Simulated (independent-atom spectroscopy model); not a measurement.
**Angle-resolved photoemission from 4.5 nm IrO₂ on SrTiO₃**

Model calculation of the angle-resolved photoelectron peak ratio of a uniform film on a substrate, with effective attenuation lengths from TPP-2M inelastic mean free paths (nominal band gaps) corrected for elastic scattering by the single-scattering albedo, Dirac-Hartree-Slater cross sections, magic-angle geometry in the dipole approximation. Angles are from the surface normal. Film IrO₂ (10.31 g/cm³) on SrTiO₃ (5.12 g/cm³), photon energy 1486.7 eV, peaks Ir 4d5/2 (film) and Ti 2p3/2 (substrate).

Attenuation lengths: 1.41 nm for the film peak in the film, 1.26 nm for the substrate peak in the film and 1.69 nm in the substrate.

The ratio is R = R∞·[1 − exp(−d/(L_f cos θ))]/exp(−d/(L_s cos θ)), with L_f and L_s the first two lengths and R∞ = 2.929 the ratio of the bulk signals, which holds the third.

```
emission angle (°)  film/substrate ratio
                 0                   100
                10                   106
                20                   127
                30                   177
```
